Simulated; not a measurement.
ZnO (space group P4_2/mnm). The slice is one period of a (010) plane (indices of the conventional cell) through atoms, with edges u (3.24 Å) and v (5.52 Å, at 90° to u); positions are given as fractions (u, v). Atoms: Zn at (0.00, 0.00); O at (0.00, 0.36). Other atoms lie within 1 Å of the plane.

Method: PBEsol (plane waves to 420 eV, PAW, scalar-relativistic). k mesh 6×6×10. Inside the PAW spheres the values are not all-electron values, and peaks at nuclei hang on which shells count as valence. This structure of ZnO comes from the Materials Project and wasn't matched to a measured cell, so whether it has been observed is unchecked; the measured ambient cells at hand have space group No. 186. ZnO was relaxed with its symmetry unable to fall.

| v \ u | 0.00 | 0.08 | 0.17 | 0.25 | 0.33 | 0.42 | 0.50 | 0.58 | 0.67 | 0.75 | 0.83 | 0.92 |
|---|---|---|---|---|---|---|---|---|---|---|---|---|
| 0.90 | 0.013 | 0.015 | 0.015 | 0.009 | 0.005 | 0.007 | 0.010 | 0.007 | 0.005 | 0.009 | 0.015 | 0.015 |
| 0.75 | 0.023 | 0.021 | 0.017 | 0.012 | 0.008 | 0.005 | 0.005 | 0.005 | 0.008 | 0.012 | 0.017 | 0.021 |
| 0.60 | 0.011 | 0.013 | 0.016 | 0.020 | 0.024 | 0.025 | 0.025 | 0.025 | 0.024 | 0.020 | 0.016 | 0.013 |
| 0.45 | 0.080 | 0.062 | 0.022 | 0.005 | 0.009 | 0.017 | 0.021 | 0.017 | 0.009 | 0.005 | 0.022 | 0.062 |
| 0.30 | 0.126 | 0.105 | 0.043 | 0.008 | 0.005 | 0.011 | 0.013 | 0.011 | 0.005 | 0.008 | 0.043 | 0.105 |
| 0.15 | 0.011 | 0.013 | 0.017 | 0.019 | 0.019 | 0.018 | 0.017 | 0.018 | 0.019 | 0.019 | 0.017 | 0.013 |
| 0.00 | 0.001 | 0.001 | 0.015 | 0.020 | 0.013 | 0.008 | 0.007 | 0.008 | 0.013 | 0.020 | 0.015 | 0.001 |

Values: density of the lowest conduction band (whole band as if filled, smooth part) in e/Å³. 

Around which element is the density of the lowest conduction band (whole band as if filled, smooth part) largest on this plane?

O. Mean over a disc round each atom, of radius 0.45 times the shortest bond: O 0.069, Zn 0.014 e/Å³.
